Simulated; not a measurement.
InAs (zinc blende), relaxed with r²SCAN (plane waves, PAW): a = 6.108 Å, b = 6.108 Å, c = 6.108 Å, α = 90.00°, β = 90.00°, γ = 90.00°.

| Property | Value |
|---|---|
| gap (eV) | 0.08 |
| B₀ by P(V) fit (GPa) | 57.2 |
| K_Hill (GPa) | 57.8 |
| G_Hill (GPa) | 28.7 |
| highest Γ mode, no LO–TO term (cm⁻¹) | 210 |
| Θ_D (K) | 248 |

**Question.** The same phase is relaxed and computed with LDA in the same code. What are the cell and these values now?

**Answer.** a = b = c = 6.026 Å, α = β = γ = 90.00°.

gap (eV): none
B₀ by P(V) fit (GPa): 60.0
K_Hill (GPa): 60.0
G_Hill (GPa): 28.3
highest Γ mode, no LO–TO term (cm⁻¹): 215
Θ_D (K): 244

All cells were relaxed under the symmetry of their starts (and spin orders); stability against distortions was not tested throughout. Spin–orbit coupling is left out wherever it is not named.

Potentials: the earlier of the program's two PAW sets. The files were generated under PBE; for other functionals the program regenerates the frozen cores, and for LDA and PBEsol the local potential too.

The program is a plane-wave DFT code.
